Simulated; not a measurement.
Here is the system:

Relaxed YPd2Si2 (space group I4/mmm):

```
CELL_PARAMETERS angstrom
     -2.04803     2.04803     4.95527
      2.04803    -2.04803     4.95527
      2.04803     2.04803    -4.95527
ATOMIC_POSITIONS crystal
  Y  0.00000 0.00000 0.00000
  Si 0.61688 0.61688 0.00000
  Si 0.38312 0.38312 0.00000
  Pd 0.75000 0.25000 0.50000
  Pd 0.25000 0.75000 0.50000
```

Scan: atom 3 (Si, nearest neighbour Si at 2.317 Å; its periodic images, 4.1 Å or more away, move with it) is displaced along Cartesian [110], direction (0.707, 0.707, 0.000) in Cartesian axes, by s. The other atoms stay.

Method: PBEsol (plane waves to 420 eV, PAW, scalar-relativistic). k mesh 13×13×13 (Γ-centred), Fermi-Dirac smearing 0.05 eV. E stands for the smeared free energy. With partly filled bands, energies and forces of such displacements shift with the k mesh and the smearing. YPd2Si2 is run without spin polarisation. YPd2Si2 was relaxed with its symmetry unable to fall. ΔE is measured from the undisplaced structure.

The scan covers s from -0.230 to 0.230 Å in 11 points.

### Question
Is this a single well or a double well?

### Answer
A single well with its minimum at or next to zero displacement.

### Question
Is the energy the same for equal positive and negative displacements?

### Answer
Even: the same for both signs. With its periodic images moving along, the atom's site symmetry in this cell is 4mm.

### Question
What is the force constant k = d²E/ds² of this move at s = 0?

### Answer
8.24 eV/Å².

(A displaced cell: forces are minus the slopes of the energy, force constants its curvatures, and phonons follow from these.)
